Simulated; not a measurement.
HfGeSe:
```yaml
crystal:
  lattice:
    - [3.72831, 0.00000, 0.00000]
    - [0.00000, 3.72831, 0.00000]
    - [0.00000, 0.00000, 8.24696]
  atoms:
    - { symbol: Se, position: [0.00000, 0.50000, 0.61982] }
    - { symbol: Se, position: [0.50000, 0.00000, 0.38018] }
    - { symbol: Ge, position: [0.00000, 0.00000, 0.00000] }
    - { symbol: Ge, position: [0.50000, 0.50000, 0.00000] }
    - { symbol: Hf, position: [0.00000, 0.50000, 0.26143] }
    - { symbol: Hf, position: [0.50000, 0.00000, 0.73857] }
```

Relaxed with PBE. Special points in fractions of this cell's reciprocal vectors: Γ (0.000, 0.000, 0.000); X (0.000, 0.500, 0.000); M (0.500, 0.500, 0.000); Z (0.000, 0.000, 0.500); R (0.000, 0.500, 0.500); A (0.500, 0.500, 0.500).

### Question
List the band energies nearest the Fermi level at these points for PBE (plane waves, PAW).

### Answer
In eV from the Fermi level; about four levels below and three above (degenerate sets whole), none deeper than 8.9 eV; points with the same levels are listed once.

```tsv
k	below	above
Γ	-1.89 -1.89 -1.00 -0.16	0.18 1.37 1.41 1.41
X	-1.98 -1.98 -0.61 -0.61	0.52 0.52 1.77 1.77
M	-3.88 -3.88 -2.31 -2.31	2.60 2.60 3.06 3.06
Z	-2.83 -2.83 -2.40 -1.86 -1.86	0.28 0.81 1.41
R	-1.76 -1.76 -0.34 -0.34	0.71 0.71 1.85 1.85
A	-3.54 -3.54 -2.39 -2.39	1.05 1.05 2.67 2.67
```

Space group P4/nmm. The workflow started from an entry of the Crystallography Open Database (COD). Whether it is the stable phase at ambient conditions was not checked. Symmetry was held in the PBE relaxation; whether a distortion lowers the energy is not shown. No spin polarisation was allowed. Scalar-relativistic: spin–orbit coupling is off unless named, which matters more the heavier the elements.

Potentials: the later of the program's two PAW sets.
